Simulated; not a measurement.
hypothetical PbS (space group P6_3/mmc)

```yaml
crystal:
  lattice:
    - [4.95109, 0.00000, 0.00000]
    - [-2.47554, 4.28777, 0.00000]
    - [0.00000, 0.00000, 5.91611]
  atoms:
    - { symbol: Pb, position: [0.66667, 0.33333, 0.25000] }
    - { symbol: Pb, position: [0.33333, 0.66667, 0.75000] }
    - { symbol: S, position: [0.66667, 0.33333, 0.75000] }
    - { symbol: S, position: [0.33333, 0.66667, 0.25000] }
```

The slice is a (1 -1 0 0) plane (indices of the conventional cell) through the point (0.667, 0.333, 0.750) (fractional), spanned by u = [110] and v = [001] in vectors of this cell: u (4.95 Å) and v (5.92 Å, at 90° to u). It covers one period; positions are fractions (u, v).

Level of theory: PBEsol (plane waves to 420 eV, PAW, scalar-relativistic). k mesh 8×8×6. These are valence fields of a PAW run, semicore shells included where kept as valence: close to a nucleus they are smooth pseudo fields. PbS was placed on the wurtzite prototype; in this space group it isn't among the measured cells at hand, so it is a hypothetical phase, unless it forms under other conditions; the measured ambient cells at hand have space group No. 225. PbS was relaxed with its symmetry unable to fall. Spin-orbit coupling is left out, though Pb is heavy. The relaxation of PbS began in P6_3mc and ended in this group.

Question: Sketch the electrostatic potential energy of an electron, from the cell's mean on this plane as a map.

Answer: 
```
v \ u  0.00   0.13  0.26  0.39  0.52  0.65   0.78  0.91
-----  ----  -----  ----  ----  ----  ----  -----  ----
0.93      x      x   4.6   3.7   2.6   4.5    2.5     x
0.86      x    0.6   5.7   4.8   4.1   5.3    5.1     x
0.79    2.9    4.6   5.9   5.7   5.5   5.9    5.7   3.9
0.71   -0.5    1.9   5.1   6.2   6.3   6.0    4.4   0.7
0.64      x  <-2.0   3.3   6.1   6.4   5.6    1.0     x
0.57      x      x   0.9   5.7   6.0   5.0  <-2.0     x
0.50      x      x  -0.3   5.5   5.8   4.7  <-2.0     x
0.43      x      x   0.9   5.7   6.0   5.0  <-2.0     x
0.36      x  <-2.0   3.3   6.1   6.4   5.6    1.0     x
0.29   -0.5    1.9   5.1   6.2   6.3   6.0    4.4   0.7
0.21    2.9    4.6   5.9   5.7   5.5   5.9    5.7   3.9
0.14      x    0.6   5.7   4.8   4.1   5.3    5.1     x
0.07      x      x   4.6   3.7   2.6   4.5    2.5     x
0.00      x      x   3.9   3.2   1.8   4.1    0.7     x
```

Values: electrostatic potential energy of an electron, from the cell's mean, in eV. Points within 1 Å of a nucleus are blanked (x), as the pseudised field means little there. Values under -2 eV are set to -2. The zero, the cell's mean, hangs on the PAW cores.
